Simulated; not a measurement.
# NiAs-type ZrBi

The computed numbers are results of PBE, scalar-relativistic (no spin polarisation) in a plane-wave PAW code at 420 eV, Γ-centred 10×10×6 mesh, 0.05 eV Gaussian smearing; PAW files: the program's generated set soft_2.

```
CELL_PARAMETERS angstrom
4.33048 0.00000 0.00000
-2.16524 3.75031 0.00000
0.00000 0.00000 6.79867
ATOMIC_POSITIONS crystal
Zr 0.00000 0.00000 0.00000
Zr 0.00000 0.00000 0.50000
Bi 0.33333 0.66667 0.25000
Bi 0.66667 0.33333 0.75000
```

This is a trial structure; measured cells of the compound in the Crystallography Open Database are in space group Cmcm.

The run above is the reference. The same cell was run again with other input settings; several of them aren't fit for production, so the rows show the settings' effect and aren't properties of the material.

```tsv
keys changed	outcome	ΔE (meV/atom)	P (GPa)	gap on the mesh (eV)	cell moment (μB)	largest force component (eV/Å)	SCF iterations	rough core-seconds	new warnings
none (reference)	converged	0.0	0.0	metal	–	0.000	–	–	–
hamiltonian.hubbard: {"sites": [{"species": "Zr", "l": "d", "u_eff": 2.0}], "double_counting": "fll"}; scf.initial_density.chi_scale: 0.1	converged	–	1.6	metal	–	0.000	8	14	filled band counts differ across k points
hamiltonian.xc: "pbe" → "revpbe"	converged	–	1.3	metal	–	0.000	7	10	–
hamiltonian.pseudopotentials: {"kind": "nc"}; basis.ecutwfc: 420 → "58.8 Ry"; scf.occupations.width: 0.05 → null; scf.occupations.method: "gaussian" → "tetrahedron_uncorrected"	converged	–	0.1	metal	–	0.000	9	40	band table not solved further; cutoff below recommended
basis.ecutwfc: 420 → "36.7 Ry"; scf.occupations.method: "gaussian" → "methfessel_paxton"; scf.occupations.width: 0.05 → 0.3	converged	-0.9	0.0	metal	–	0.000	6	14	–
scf.n_extra_bands: 16; scf.occupations.method: "gaussian" → "cold"; scf.occupations.width: 0.05 → 0.025	converged	0.0	0.0	metal	–	0.000	5	17	–
scf.mixing.algorithm: "broyden"; scf.mixing.beta: 0.05; scf.mixing.ndim: 16	converged	0.0	0.0	metal	–	0.000	12	13	–
```

ΔE is the energy with the smearing extrapolated to zero. It is left out where the change alters the Hamiltonian or the spin treatment. The varied runs start from atomic densities (corrected by the program's trained start where that serves), with the default search for lower states unless a row changes it.

Question: What happens with these changes: hamiltonian.xc: "pbe" → "revpbe"; hamiltonian.dispersion: "d3bjatm"?

Answer: outcome converged, P (GPa) -3.8, gap on the mesh (eV) metal, largest force component (eV/Å) 0.000, SCF iterations 7, rough core-seconds 10.

Question: What happens with these changes: scf.occupations.width: 0.05 → null; scf.occupations.method: "gaussian" → "tetrahedron"?

Answer: outcome converged, ΔE (meV/atom) 0.2, P (GPa) 0.0, gap on the mesh (eV) metal, largest force component (eV/Å) 0.000, SCF iterations 6, rough core-seconds 10, new warnings band table not solved further; tetrahedron derivatives may miss energy slope.

Other pseudopotential files need their own cutoff; where it is too low, pressure and moments show the cutoff and not the files.

The pair part of a dispersion correction pulls inward (a three-body part mostly pushes out), and in metals and ionic crystals with large ions it often overbinds.

1 further run (cut off, refused for memory, with changed atoms or starts, or in doubt) is left out.

Of the reference: These numbers lack spin–orbit coupling.

Hardware for the timed runs behind this: 2 threads of Arm Neoverse V2. The hosts were shared with other jobs. The program was a development build.
